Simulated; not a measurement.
KF (rock salt, Fm-3m) at seven volumes, PBE in a plane-wave PAW code, scaled uniformly. One row is withheld.

| V (Å³/atom) | P (GPa) | gap on the k-mesh (eV) |
|---|---|---|
| 18.119 | 3.43 | 6.46 |
| 18.716 | 2.08 | 6.28 |
| 19.313 | 0.95 | 6.12 |
| 19.911 | 0.00 | 5.96 |
| 20.508 | -0.80 | 5.82 |
| 21.105 | -1.47 | 5.68 |
| 21.703 | ? | ? |

Question: Fit the shown pressures and predict the withheld one.

Answer: P = (3/2)B₀(x^(7/2) − x^(5/2))[1 + (3/4)(B′ − 4)(x − 1)] with x = (V₀/V)^(2/3). Least squares on the six rows gives V₀ = 19.910 Å³/atom, B₀ = 29.0 GPa, B′ = 4.80. At V = 21.703, x = 0.9441 and P = -2.03 GPa. The run itself gave -2.03 GPa.

Question: Do the same for the gap.

Answer: A parabola in y = ln(V/V₀) gives E_g = 5.96 + (-5.0)y + (3)y² eV; at y = 0.0862 that is 5.55 eV. The run gave 5.55 eV.

The cell was relaxed with PBE under the symmetry of its start; phonons on a q-mesh show no instability.

Potentials: the later of the program's two PAW sets.
